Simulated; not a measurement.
MgS (rock salt)

```xyz
2
Lattice="0.0000 2.5911 2.5911 2.5911 0.0000 2.5911 2.5911 2.5911 0.0000" Properties=species:S:1:pos:R:3 pbc="T T T"
Mg     0.0000     0.0000     0.0000
S      2.5911     2.5911     2.5911
```

The slice is a {110} plane (indices of the conventional cell) through the point (0.000, 0.000, 0.000) (fractional), spanned by u = [100] and v = [1 -1 -1] in vectors of this cell: u (3.66 Å) and v (5.18 Å, at 90° to u). It covers one period; positions are fractions (u, v).

The numbers are results of PBEsol (plane waves to 420 eV, PAW, scalar-relativistic), not measurements. k mesh 11×11×11. Inside the PAW spheres the values are not all-electron values, and peaks at nuclei hang on which shells count as valence: here Mg 2s, 2p and 3s, and S 3s and 3p (16 electrons per cell). MgS was relaxed with its symmetry unable to fall. The relaxation of MgS began in P3_121 and ended in this group.

**Question.** Predict the map of the valence electron density on the slice.

**Answer.** 
```
v \ u  0.00  0.10  0.20  0.30  0.40  0.50  0.60  0.70  0.80  0.90
-----  ----  ----  ----  ----  ----  ----  ----  ----  ----  ----
0.96    1.4   0.9  -0.5  -1.0  -1.1  -1.1  -1.1  -1.0  -0.5   0.9
0.86   -0.4  -0.7  -1.0  -1.2  -1.2  -1.2  -1.2  -1.2  -1.0  -0.7
0.75   -0.6  -0.6  -0.8  -1.1  -1.3  -1.4  -1.3  -1.1  -0.8  -0.6
0.64    0.0  -0.1  -0.3  -0.7  -1.1  -1.2  -1.1  -0.7  -0.3  -0.1
0.54   -0.6   0.0   0.0  -0.4  -0.8  -1.1  -0.8  -0.4   0.0   0.0
0.43   -0.1   0.1  -0.1  -0.5  -0.9  -1.1  -0.9  -0.5  -0.1   0.1
0.32   -0.2  -0.2  -0.5  -0.8  -1.2  -1.3  -1.2  -0.8  -0.5  -0.2
0.21   -0.7  -0.8  -1.0  -1.2  -1.3  -1.4  -1.3  -1.2  -1.0  -0.8
0.11    0.4  -0.1  -0.9  -1.1  -1.2  -1.2  -1.2  -1.1  -0.9  -0.1
0.00    1.5   1.1  -0.4  -1.0  -1.0  -1.0  -1.0  -1.0  -0.4   1.1
```

Values: log₁₀ of the valence density in e/Å³. The scale is logarithmic, as a density can span decades between atoms and voids; values under 0.001 e/Å³ are set to 0.001.
